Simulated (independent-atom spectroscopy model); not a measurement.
## X-ray reflectivity of Zr / In / Si

Calculated: specular X-ray reflectivity by Parratt recursion with Névot-Croce roughness and Henke factors; no beam divergence or background; θ is the grazing angle of incidence, not 2θ. Photon energy 8047.8 eV; layers from the top.

```tsv
layer	density (g/cm³)	thickness (nm)	roughness of its top (nm)
Zr	6.15	2.15	0.72
In	6.66	25.2	0.67
Si	2.33	substrate	0.62
```

```csv
θ (°),log₁₀ R
0.09,-0.02
0.13,-0.03
0.17,-0.04
0.21,-0.05
0.25,-0.07
0.29,-0.11
0.33,-0.22
0.37,-0.72
0.41,-0.93
0.45,-1.34
0.49,-1.79
0.53,-1.53
0.57,-2.00
0.61,-2.52
0.65,-2.07
0.69,-2.27
0.73,-3.17
0.77,-2.72
0.81,-2.55
0.85,-3.02
0.89,-3.79
0.93,-3.05
0.97,-3.05
1.01,-3.75
1.05,-4.01
1.09,-3.41
1.13,-3.54
1.17,-4.49
1.21,-4.22
1.25,-3.77
1.29,-4.00
1.33,-5.25
1.37,-4.47
1.41,-4.13
1.45,-4.44
1.49,-6.03
1.53,-4.75
1.57,-4.49
1.61,-4.86
1.65,-6.72
1.69,-5.06
1.73,-4.85
1.77,-5.25
1.81,-7.22
1.85,-5.39
1.89,-5.21
1.93,-5.64
1.97,-7.72
2.01,-5.75
2.05,-5.58
```

The reflectivity stays below one half from 0.37° on. Away from its ends the grid shows 11 minima deeper than 0.02 in log₁₀ R, and log₁₀ R is -5.6 at 2.05°.
